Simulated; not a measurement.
GaN:
```
CELL_PARAMETERS angstrom
      0.00000     2.22768     2.22768
      2.22768     0.00000     2.22768
      2.22768     2.22768     0.00000
ATOMIC_POSITIONS crystal
  Ga 0.00000 0.00000 0.00000
  N  0.25000 0.25000 0.25000
```

x, y and z are the axes in which the lattice vectors are written.

Problem. Give the high-frequency dielectric tensor and the Born effective charge tensors of the independent atoms from DFPT, the unnamed program at the LDA level (PAW).

Solution. 
ε∞:
```
5.77  0.00  0.00
0.00  5.77  0.00
0.00  0.00  5.77
```
Z* of atom 1 (Ga), rows: field, columns: displacement, in e:
```
2.63  0.00  0.00
0.00  2.63  0.00
0.00  0.00  2.63
```
Z* of atom 2 (N), rows: field, columns: displacement, in e:
```
-2.63   0.00   0.00
 0.00  -2.63   0.00
 0.00   0.00  -2.63
```

Born charges measure polarisation by displacement and can exceed static charges by far.

Space group F-43m (zinc blende). Symmetry was held in the LDA relaxation; phonons on a q-mesh show no instability. Spin–orbit coupling is left out wherever it is not named.

Potentials: the later of the program's two PAW sets.
